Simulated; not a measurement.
Is this HfB stable against decomposition?

These are results of an electronic-structure code, DFT PBE, scalar-relativistic, plane waves, PAW, not measurements. Settings: cutoff 420 eV, Γ-centred meshes spaced at most about 0.3 Å⁻¹, and about 0.25 Å⁻¹ or finer for metals (2π included), Gaussian smearing. No spin polarisation.

The zero of energy is the elements' standard structures at the same level; no fitted shifts are applied.

Temperature and zero-point effects are left out. Spin–orbit coupling, which can matter for Hf, is left out.

The competitors are the elements and 4 reference phases of this chemical system (from databases or known types: HfB, HfB12, HfB2, HfB3), relaxed at the same level; other known phases may be missing.

The candidate was reached from: WC type (P-6m2).

```cif
data_structure
_symmetry_space_group_name_H-M 'P-6m2'
_symmetry_Int_Tables_number 187
_cell_length_a 3.4551
_cell_length_b 3.4551
_cell_length_c 2.9158
_cell_angle_alpha 90.000
_cell_angle_beta 90.000
_cell_angle_gamma 120.000
_cell_volume 30.14
loop_
_atom_site_label
_atom_site_type_symbol
_atom_site_symmetry_multiplicity
_atom_site_Wyckoff_symbol
_atom_site_fract_x
_atom_site_fract_y
_atom_site_fract_z
_atom_site_occupancy
Hf1 Hf 1 a 0.00000 0.00000 0.00000 1
B1 B 1 f 0.66667 0.33333 0.50000 1
```

The lowest competing mixture at this composition:

```
phase       space group   source  share of atoms  ΔE_f (eV/atom)
   Hf                 -  element          0.2500         -0.0012
 HfB2  P6/mmm (No. 191)      COD          0.7500          -1.008
```

The lowest database cell of Hf (-0.0012) lies slightly below the reference, hence the non-zero entry.

Question: What are the hull's energy here, the candidate's formation energy and its margin?

Answer: The hull lies at -0.756 eV/atom, the weighted sum of the last column. The candidate has 0.188 eV/atom, which is 0.94 eV/atom above it. The candidate matches no cell in the subsets of the Crystallography Open Database and the Materials Project at hand. The margin is far too high for a likely synthesis. 
